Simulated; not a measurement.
Relaxed VN (rock salt):

```
VN
1.0
    0.00000     2.05840     2.05840
    2.05840     0.00000     2.05840
    2.05840     2.05840     0.00000
N V
1 1
Direct
  0.00000   0.00000   0.00000
  0.50000   0.50000   0.50000
```

Method: PBE (plane waves to 420 eV, PAW, scalar-relativistic). k mesh 16×16×16 (Γ-centred), Fermi-Dirac smearing 0.05 eV. With partly filled bands, energies and forces of such displacements shift with the k mesh and the smearing. VN is run without spin polarisation. VN was relaxed with its symmetry unable to fall.

One atom of the cell was then moved (with its periodic images), all else fixed, and the forces (eV/Å) came out as:

```csv
atom,Fx,Fy,Fz
N1,0.462,0.000,0.000
V2,-0.462,0.000,0.000
```

With two atoms only their relative shift counts; take N1 as fixed.

Question: Which atom was moved, and by which vector (Å)?

Answer: V2, by (0.08, 0.00, 0.00), 0.08 Å in all.

(A displaced cell: forces are minus the slopes of the energy, force constants its curvatures, and phonons follow from these.)
